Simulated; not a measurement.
With PBEsol (plane waves, PAW), ScPd3N in the anti-perovskite structure (Pm-3m) relaxes to a = 4.144 Å. Sc has 12 nearest neighbours from 2.93 Å (cuboctahedral); N has 6 nearest neighbours from 2.07 Å (octahedral). Against the elements it lies at -0.28 eV/atom, with no fitted shifts.

Electronic character: metallic (no gap). Gap from PBEsol with spin–orbit coupling: none (metallic).

The bulk modulus is 182 GPa. The relaxed-ion elastic constants in GPa are C11 = 298, C12 = 124, C44 = 14.2. The elastic constants imply a Debye temperature near 266 K. The highest mode at Γ lies at 402 cm⁻¹.

The start of the workflow was typed in or built on a structure type; neither database checked (COD, Materials Project) lists it. Whether it is the stable phase at ambient conditions was not checked. The cell was relaxed with PBEsol under the symmetry of its start; phonons show weakly imaginary modes. The run is not spin-polarised. As this level gives no gap, shear constants depend on the k-mesh and smearing (Fermi–Dirac, 0.1 eV here). As this level gives no gap, phonon frequencies hold no LO–TO term and depend on the k-mesh and smearing (Fermi–Dirac, 0.1 eV here). The references are the lowest solids computed at this level, not always the standard phases (solids in place of the gases). Spin–orbit coupling is left out wherever it is not named.

Potentials: the later of the program's two PAW sets.
